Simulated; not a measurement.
MoS2 (2H-MoS2 type, space group P6_3/mmc): sliding energy of a bilayer

Interlayer sliding in a free bilayer taken from bulk MoS2 (2H-MoS2 type, space group P6_3/mmc): the upper half of the atoms below is shifted in the plane.

```
CELL_PARAMETERS angstrom
      3.14944     0.00000     0.00000
      1.57472     2.72750     0.00000
      0.00000     0.00000    24.17738
ATOMIC_POSITIONS crystal
  S  0.33333 0.33333 0.30980
  Mo 0.66667 0.66667 0.37467
  S  0.33333 0.33333 0.43948
  S  0.66667 0.66667 0.56052
  Mo 0.33333 0.33333 0.62533
  S  0.66667 0.66667 0.69020
```

In-plane vectors a = (3.149, 0.000) Å, b = (1.575, 2.727) Å, area 8.59 Å². The shift is s times the vector a (length 3.149 Å), so s = 1 restores the start. Atoms relax along the normal only. γ = [E(shift) − E(0)] / area.

Method: PBE-D3(BJ) (plane waves to 420 eV, PAW, scalar-relativistic). k mesh 12×12×1 (Γ-centred), Fermi-Dirac smearing 0.05 eV. Energies are extrapolated to zero smearing. Forces were relaxed to 0.02 eV/Å only, which leaves the soft interlayer gap uncertain by some hundredths of an Å. MoS2 is run without spin polarisation. MoS2 was relaxed with its symmetry unable to fall. The PAW data are the program's earlier set. γ is measured from zero shift.

```csv
s,γ (mJ/m²),gap between the layers (Å)
0.000,0,2.93
0.083,11,2.96
0.167,38,3.03
0.250,69,3.13
0.333,93,3.21
0.417,109,3.27
0.500,113,3.29
0.583,109,3.27
0.667,93,3.21
0.750,69,3.13
0.833,38,3.03
0.917,11,2.96
```

What the scan shows:

The highest computed γ on the line comes out as 113 mJ/m², the steepest slope dγ/d(shift) before the first maximum (spline) is 1.2 GPa and the rise of the interlayer gap from the lowest to the highest point comes out as 0.4 Å. Position of the highest point: s = 0.500. Local minima between the ends: no computed point is one. Stacking at the highest point: no atom directly above another. Stacking at the lowest point: s = 0.000, Mo above S, S above Mo.

The 12 points together took around 24 core-minutes (rough).

(The slope of γ gives the shear force per area between the displaced halves; near zero shift its curvature is an elastic stiffness.)
